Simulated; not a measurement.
AlN (rock salt, space group No. 225) under volume change, PBEsol (plane waves, PAW), scaled uniformly.

| V (Å³/atom) | E − E(relaxed) (meV/atom) | P (GPa) | gap on the k-mesh (eV) |
|---|---|---|---|
| 7.530 | ? | ? | ? |
| 7.778 | 27.1 | 18.37 | 5.02 |
| 8.026 | 6.4 | 8.50 | 4.84 |
| 8.275 | 0.0 | -0.01 | 4.55 |
| 8.523 | ? | ? | ? |
| 8.771 | 22.2 | -13.64 | 4.00 |
| 9.019 | 47.7 | -19.07 | 3.75 |

Question: What belongs in the gaps?

Answer: 
- 8.523, E − E(relaxed) (meV/atom): 5.8
- 8.523, P (GPa): -7.33
- 8.523, gap on the k-mesh (eV): 4.27
- 7.530, E − E(relaxed) (meV/atom): 64.2
- 7.530, P (GPa): 29.84
- 7.530, gap on the k-mesh (eV): 4.96

Question: What does a third-order Birch–Murnaghan fit give for V₀, B₀ and B′?

Answer: V₀ = 8.27 Å³/atom, B₀ = 263 GPa, B′ = 4.0.

Space group Fm-3m (rock salt). This is a known high-pressure phase of the composition, computed here at zero pressure and temperature. Symmetry was held in the PBEsol relaxation; phonons on a q-mesh show no instability.

Potentials: the later of the program's two PAW sets.
